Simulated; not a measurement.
TaAs (I4_1md) was relaxed and computed twice (plane waves, PAW), once with LDA and once with PBEsol.

|  | run 1 | run 2 |
|---|---|---|
| cell | a = b = 3.4052 Å, c = 11.5105 Å, α = β = γ = 90.00° | a = b = 3.429 Å, c = 11.584 Å, α = β = γ = 90.00° |
| ΔH_f (eV/atom) | -0.63 | -0.61 |
| B₀ by P(V) fit (GPa) | 197 | 189 |

Task: Which run used which functional?

Result: Run 1 is LDA, run 2 is PBEsol.

All cells were relaxed under the symmetry of their starts (and spin orders); stability against distortions was not tested throughout. Named crystals with no word on spin ran without spin polarisation. Spin–orbit coupling is left out wherever it is not named.

Potentials: the earlier of the program's two PAW sets. The files were generated under PBE; for other functionals the program regenerates the frozen cores, and for LDA and PBEsol the local potential too.

The program is a plane-wave DFT code.

Formation energies count from the lowest solids of the elements computed at the same level, not from gases.
